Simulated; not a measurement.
A generator proposed this cell of TmAs.

```
Tm As
1.0
     3.80725    0.00000    0.00000
     0.00000    3.80725    0.00000
     0.00000    0.00000    3.80725
Tm As
1 1
Direct
  0.50000 0.50000 0.50000
  0.00000 0.00000 0.00000
```

These are results of an electronic-structure code, DFT PBE, scalar-relativistic, plane waves, PAW, and for the lanthanide a 4f-in-core norm-conserving potential, not measurements. Cutoff 690 eV; k points 4×4×4 on the computed 2-atom cell (Γ-centred); Gaussian smearing, width 0.10 eV; no spin polarisation.

Energies over the elements count from the elements' standard structures at the same level, with no fitted energy shifts.

Problem. Estimate its pressure, forces and energy as it stands.

Solution. The pressure is -12.1 GPa (it wants to contract), the largest force is 0.00 eV/Å (symmetry fixes the atoms), and the energy is −0.71 eV/atom against the elements. The shortest distance is 3.30 Å.

Problem. How much does it gain on relaxing, and where does it end?

Solution. Relaxing gains about 0.32 eV/atom (the start's value is from the coarse mesh, so the gain is rough) in 12 ionic steps and ends at −1.02 eV/atom on the finer mesh. The symmetry stays Pm-3m (No. 221). The end has the caesium chloride type. The volume per atom shrinks by 20.8 %, from 27.6 to 21.8 Å³. The shortest distance goes from 3.30 Å (Tm–As) to 3.05 Å (Tm–As). Conventional cell: a = 3.522 Å. Tm has 8 As at 3.05 Å and 6 Tm at 3.52 Å; As has 8 Tm at 3.05 Å and 6 As at 3.52 Å.

The last run used a 16×16×16 mesh for its 2-atom cell and Gaussian smearing of 0.10 eV. The reference form of As is held partly by dispersion forces, which this level lacks. The relaxation can't lower the symmetry of the start. A structure relaxed within its symmetry needn't be a true minimum. Another cell of TmAs relaxed alike, in Fm-3m, lies 0.50 eV/atom lower, so this cell isn't the stable form at this level.

The lanthanide is trivalent by construction, without f bands, f moments or other valences. The reference runs of the other elements, and any phases without the lanthanide, used 420 eV, which shifts energies against them by under 10 meV/atom. The lanthanide's reference is the lowest of its hcp, dhcp and fcc cells.

Wall time of the runs with 2 atoms in the input, where recorded: PBE single point, 3 s; PBE cell relaxation (4 runs), 16 s to 1.9 min each. They ran on one thread of Intel Xeon at 2.5 GHz (Skylake/Cascade Lake). Launch command: `dft run input.yaml --threads 1 --pin off --max-ram 2560MiB --backend cpu --events-out ev --progress --plain --runs-dir out`. The times give a sense of scale, and aren't a controlled comparison. The hosts were shared with other jobs. The program was a development build.
